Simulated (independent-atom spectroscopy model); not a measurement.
## X-ray reflectivity of CeO₂ / Bi₂Se₃ / GaAs

Simulated: specular X-ray reflectivity by Parratt recursion with Névot-Croce roughness and Henke factors; no beam divergence or background; θ is the grazing angle of incidence, not 2θ. Photon energy 8047.8 eV; layers from the top.

```tsv
layer	density (g/cm³)	thickness (nm)	roughness of its top (nm)
CeO₂	6.79	18.9	0.67
Bi₂Se₃	6.75	1.6	0.31
GaAs	5.32	substrate	0.17
```

(θ (°), log₁₀ R): (0.100, -0.04), (0.150, -0.06), (0.200, -0.09), (0.250, -0.13), (0.300, -0.21), (0.350, -0.45), (0.400, -1.05), (0.450, -1.36), (0.500, -1.54), (0.550, -1.97), (0.600, -2.17), (0.650, -2.19), (0.700, -2.42), (0.750, -2.76), (0.800, -2.81), (0.850, -2.84), (0.900, -3.06), (0.950, -3.33), (1.000, -3.36), (1.050, -3.40), (1.100, -3.60), (1.150, -3.83), (1.200, -3.85), (1.250, -3.90), (1.300, -4.13), (1.350, -4.33), (1.400, -4.29), (1.450, -4.34), (1.500, -4.64), (1.550, -4.91), (1.600, -4.73), (1.650, -4.71), (1.700, -5.05), (1.750, -5.65), (1.800, -5.22), (1.850, -5.04), (1.900, -5.31), (1.950, -6.43), (2.000, -5.82), (2.050, -5.38)

The reflectivity stays below one half from 0.35° on. Away from its ends the grid shows 4 minima deeper than 0.02 in log₁₀ R, and log₁₀ R is -5.4 at 2.05°.
